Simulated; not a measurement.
A starting guess for AgW:

```yaml
crystal:
  lattice:
    - [1.60010, -4.86542, 0.00000]
    - [1.60010, 4.86542, 0.00000]
    - [0.00000, 0.00000, 4.01592]
  atoms:
    - { symbol: Ag, position: [0.63900, 0.36100, 0.25000] }
    - { symbol: W, position: [0.91800, 0.08200, 0.25000] }
    - { symbol: Ag, position: [0.36100, 0.63900, 0.75000] }
    - { symbol: W, position: [0.08200, 0.91800, 0.75000] }
```

### Question
What pressure and largest force component does the unnamed program at the PBEsol level (PAW) find here?

### Answer
26.6 GPa and 2.03 eV/Å.

### Question
Cell and atoms are relaxed under the start's symmetry. What changes?

### Answer
The volume grows by 4.7 % and the energy changes by -671 meV/atom; space group Cmcm. Structure at the end of this relaxation, on an 11 × 11 × 8 k-mesh:
```yaml
crystal:
  lattice:
    - [1.34295, -5.44918, 0.00000]
    - [1.34295, 5.44918, 0.00000]
    - [0.00000, 0.00000, 4.47121]
  atoms:
    - { symbol: Ag, position: [0.68428, 0.31572, 0.25000] }
    - { symbol: W, position: [0.94136, 0.05864, 0.25000] }
    - { symbol: Ag, position: [0.31572, 0.68428, 0.75000] }
    - { symbol: W, position: [0.05864, 0.94136, 0.75000] }
```

The start of the workflow was typed in or built on a structure type; neither database checked (COD, Materials Project) lists it. Its standing as an ambient phase is unchecked. Symmetry was held in the PBEsol relaxation; its stability against distortions is not shown here. The run is not spin-polarised. Its formation energy is positive at this level, so this hypothetical cell is unstable against separation into the elements. Scalar-relativistic: spin–orbit coupling is off unless named, which matters more the heavier the elements.

Potentials: the earlier of the program's two PAW sets. The files were generated under PBE; for other functionals the program regenerates the frozen cores, and for LDA and PBEsol the local potential too.
